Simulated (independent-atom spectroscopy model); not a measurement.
Angle-resolved photoemission from 1.2 nm Bi₂Se₃ on SiC

Simulated: angle-resolved photoelectron peak ratio of a uniform film on a substrate, with effective attenuation lengths from TPP-2M inelastic mean free paths (nominal band gaps) corrected for elastic scattering by the single-scattering albedo, Dirac-Hartree-Slater cross sections, magic-angle geometry in the dipole approximation. Angles are from the surface normal. Film Bi₂Se₃ (6.53 g/cm³) on SiC (3.21 g/cm³), photon energy 1486.7 eV, peaks Bi 4f7/2 (film) and C 1s (substrate).

Attenuation lengths: 2.28 nm for the film peak in the film, 2.10 nm for the substrate peak in the film and 2.32 nm in the substrate.

The ratio is R = R∞·[1 − exp(−d/(L_f cos θ))]/exp(−d/(L_s cos θ)), with L_f and L_s the first two lengths and R∞ = 3.396 the ratio of the bulk signals, which holds the third.

```csv
emission angle (°),film/substrate ratio
0,2.46
10,2.51
20,2.67
30,2.99
40,3.56
45,4.00
50,4.62
55,5.52
```
